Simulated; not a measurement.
The relaxed structure here is a generated cell of MoPt: the first start was made by placing the elements on the sites of a structure type, and the end was not matched to a known phase here, so it may be hypothetical.

The end point of a relaxation of MoPt. Space group P4/mmm (No. 123). Method: PBEsol (plane waves to 420 eV, PAW, scalar-relativistic).

```cif
data_MoPt
_chemical_formula_sum 'Pt1 Mo1'
_space_group_name_H-M_alt 'P4/mmm'
_space_group_IT_number 123
_space_group_name_Hall '-P 4 2'
_cell_length_a 3.39248
_cell_length_b 3.39248
_cell_length_c 2.67634
_cell_angle_alpha 90.000
_cell_angle_beta 90.000
_cell_angle_gamma 90.000
loop_
_atom_site_label
_atom_site_type_symbol
_atom_site_symmetry_multiplicity
_atom_site_Wyckoff_symbol
_atom_site_fract_x
_atom_site_fract_y
_atom_site_fract_z
_atom_site_occupancy
Pt1 Pt 1 c 0.50000 0.50000 0.00000 1
Mo1 Mo 1 b 0.00000 0.00000 0.50000 1
```

```yaml
volume_per_atom: 15.40 Å³
band_gap: no gap (metallic)
Density of states at the Fermi level: about 1.1 states/eV/atom (0.05 eV Fermi–Dirac broadening, 14×14×17 k-mesh)
shortest_distances: Pt–Pt 2.68 Å; Mo–Mo 2.68 Å; Mo–Pt 2.75 Å
k-mesh: 14×14×17
```

Band energies at high-symmetry points (eV from the Fermi level; labels of this space group; no spin-orbit coupling), from −5 eV up to 1.3 eV:

| point | energies |
|---|---|
| Γ | -4.69 -2.40 -2.40 -2.02 1.00 |
| X | -4.86 -3.79 -3.18 -2.30 -1.93 -1.79 -1.59 1.11 |
| M | -3.30 -3.10 -3.10 -2.21 -1.79 -0.58 -0.58 1.14 |
| Z | -4.90 -4.57 -4.57 -4.23 -3.65 -2.96 -2.09 -2.09 -1.90 0.31 |
| R | -2.00 0.69 0.85 0.91 |
| A | -4.05 -3.82 -3.82 -2.62 -1.87 -1.23 |

No spin polarisation in the result.

The run could not lose the symmetry of its start, so the end can be a saddle point.
